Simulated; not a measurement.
The relaxed structure here is a generated cell of Ta2N: the first start was made by a random draw of sites in a space group, and the end was not matched to a known phase here, so it may be hypothetical.

A relaxed structure of Ta₂N. Space group P3m1 (No. 156). Method: r2SCAN (plane waves to 500 eV, PAW, scalar-relativistic).

Space group P3m1 (No. 156); a = 4.663 Å, b = 4.663 Å, c = 5.329 Å, α = 90.00°, β = 90.00°, γ = 120.00°

| atom | site | symmetry | x | y | z |
|---|---|---|---|---|---|
| N | 1c | 3m. | 0.6667 | 0.3333 | 0.7452 |
| N | 1c | 3m. | 0.6667 | 0.3333 | 0.9775 |
| Ta | 1c | 3m. | 0.6667 | 0.3333 | 0.3535 |
| Ta | 1b | 3m. | 0.3333 | 0.6667 | 0.6521 |
| Ta | 1a | 3m. | 0.0000 | 0.0000 | 0.4920 |
| Ta | 1b | 3m. | 0.3333 | 0.6667 | 0.1852 |

| Quantity | Result |
|---|---|
| Volume per atom | 16.73 Å³ |
| Band gap | no gap (metallic) |
| Density of states at the Fermi level | about 0.73 states/eV/atom (0.05 eV Fermi–Dirac broadening, 12×12×9 k-mesh) |
| Shortest distances | N–N 1.24 Å; N–Ta 2.00 Å; Ta–Ta 2.49 Å |
| k-mesh | 12×12×9 |

Band energies at high-symmetry points (eV from the Fermi level; labels of this space group; no spin-orbit coupling), from −5 eV up to 1.6 eV:

```
point                                                                              energies
-----  ------------------------------------------------------------------------------------
Γ                           -4.08 -4.08 -2.81 -2.52 -2.52 -0.97 -0.97 -0.66 -0.08 0.00 0.00
M                -4.76 -4.37 -3.39 -3.23 -3.09 -2.49 -1.69 -1.09 -1.04 -0.81 0.29 0.97 1.56
K                  -4.42 -4.27 -3.79 -3.71 -3.13 -2.15 -1.86 -1.69 0.06 0.54 0.61 0.70 1.00
A                          -3.11 -3.11 -2.02 -2.02 -1.73 -1.02 -1.02 -0.41 -0.16 -0.16 0.55
L      -4.30 -3.87 -3.40 -2.22 -1.56 -1.17 -1.14 -0.92 -0.46 -0.03 0.02 0.42 0.47 1.41 1.49
H           -3.89 -3.89 -3.61 -1.96 -1.54 -1.45 -1.15 -1.01 -0.55 -0.33 0.27 0.28 0.34 1.34
```

The relaxed cell holds bonded N–N pairs (1.24 Å). No spin polarisation in the result.

The run could not lose the symmetry of its start: the end is stationary, and may be a saddle point rather than a minimum.
